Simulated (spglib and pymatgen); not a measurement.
Film: Ge, P6₃/mmc (No. 194), a = b = 3.9976 Å, c = 6.5994 Å, α = β = 90.00°, γ = 120.00°.

Substrate: ZnO, P6₃mc (No. 186), a = b = 3.2373 Å, c = 5.2221 Å, α = β = 90.00°, γ = 120.00°; face (100).

### Question
How well do low-index faces of Ge match ZnO (100)? Give a small common cell within about 3 % in length and 1 % in angle.

### Answer
Several could match; the one computed here: lattice matching after Zur and McGill, cells up to 250 Å², about 3 % in length and 1 % in angle, strain as put on the film; geometry alone, chemistry at the interface ignored.

```
film face  film meshes  substrate meshes  area (Å²)  side 1 (Å)  side 2 (Å)  angle (°)  strain 1 (%)  strain 2 (%)
---------  -----------  ----------------  ---------  ----------  ----------  ---------  ------------  ------------
(001)             none                 –          –           –           –          –             –             –
(100)                4                 6      101.4        6.47       15.67       90.0          -1.9          -2.0
(110)                3                 8      135.2        6.47       20.89       90.0          -1.9          +0.6
(101)             none                 –          –           –           –          –             –             –
```

ZnO: Structure: Materials Project mp-2133, relaxed with DFT.

Coordinates from mp-1007760 of the Materials Project (computed, not measured). Worked out with spglib and pymatgen to 0.01 Å.
